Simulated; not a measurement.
A generated cell, not matched to a known phase here, of ZrPtO4: I4₁/amd, origin choice 1 (No. 141), tI24; a = b = 6.6413 Å, c = 6.8394 Å, α = β = γ = 90.00°; O 16h (0.324, 0.000, 0.028); Pt 4b (0.000, 0.000, 0.500); Zr 4a (0.000, 0.000, 0.000). Computed with r2SCAN (plane waves to 500 eV, PAW, scalar-relativistic). Element references, the lowest calculated here: Zr (P6/mmm, not the ambient form), Pt (Fm-3m), O (C2/m, ferromagnetic, forced by one molecule a cell; α-O2 is antiferromagnetic); gases are represented by their molecular solids.

Total energies (eV/atom, σ → 0; comparable only within this code, potentials and settings):

```csv
phase,E (eV/atom)
ZrPtO4 (I4₁/amd),-3167.785
Zr (P6/mmm),-4195.035
Pt (Fm-3m),-12536.789
O (C2/m),-566.007
ZrO2 (P2₁/c),-1779.409
```

Question: What is the formation energy of this I4₁/amd form of ZrPtO4 from the elements?

Answer: E_f = -3167.785 − [1 × (-4195.035) + 1 × (-12536.789) + 4 × (-566.007)] / 6 = -1.81 eV/atom (-10.9 eV per formula unit).

Question: How does this cell stand against the other phases calculated?

Answer: It lies 0.05 eV/atom above their hull: ZrPtO4 → 2 O + ZrO2 + Pt (ZrO2 P2₁/c, O C2/m, Pt Fm-3m) releases that much. A lower structure of this composition may exist.

This is the hull of the energies calculated here, no anion corrections; phases that were not calculated are missing from it. Values are rounded to 0.01 eV/atom. Not shown to be the ambient phase of their composition (a lower form may be missing, and a cell relaxed within its start's symmetry can be a saddle point): ZrPtO4 (I4₁/amd). Spin-orbit coupling is missing from these energies, which matters for elements this heavy. The compounds carry no spin polarisation.
